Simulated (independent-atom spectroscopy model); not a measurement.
X-ray reflectivity of Cr / MgO

Calculated: specular X-ray reflectivity by Parratt recursion with Névot-Croce roughness and Henke factors; no beam divergence or background; θ is the grazing angle of incidence, not 2θ. Photon energy 8047.8 eV; layers from the top.

| layer | density (g/cm³) | thickness (nm) | roughness of its top (nm) |
| --- | --- | --- | --- |
| Cr | 6.6 | 8.91 | 0.2 |
| MgO | 3.58 | substrate | 0.85 |

(θ (°), log₁₀ R): (0.100, -0.03), (0.150, -0.04), (0.200, -0.06), (0.250, -0.09), (0.300, -0.25), (0.350, -0.43), (0.400, -0.67), (0.450, -0.97), (0.500, -1.36), (0.550, -1.83), (0.600, -2.25), (0.650, -2.37), (0.700, -2.31), (0.750, -2.29), (0.800, -2.34), (0.850, -2.45), (0.900, -2.63), (0.950, -2.85), (1.000, -3.08), (1.050, -3.25), (1.100, -3.30), (1.150, -3.28), (1.200, -3.27), (1.250, -3.30), (1.300, -3.36), (1.350, -3.46), (1.400, -3.58), (1.450, -3.71), (1.500, -3.82), (1.550, -3.88), (1.600, -3.92), (1.650, -3.94), (1.700, -3.96), (1.750, -4.01), (1.800, -4.07), (1.850, -4.14), (1.900, -4.21), (1.950, -4.28), (2.000, -4.34), (2.050, -4.39)

The reflectivity stays below one half from 0.35° on. Away from its ends the grid shows 2 minima deeper than 0.02 in log₁₀ R, and log₁₀ R is -4.4 at 2.05°.
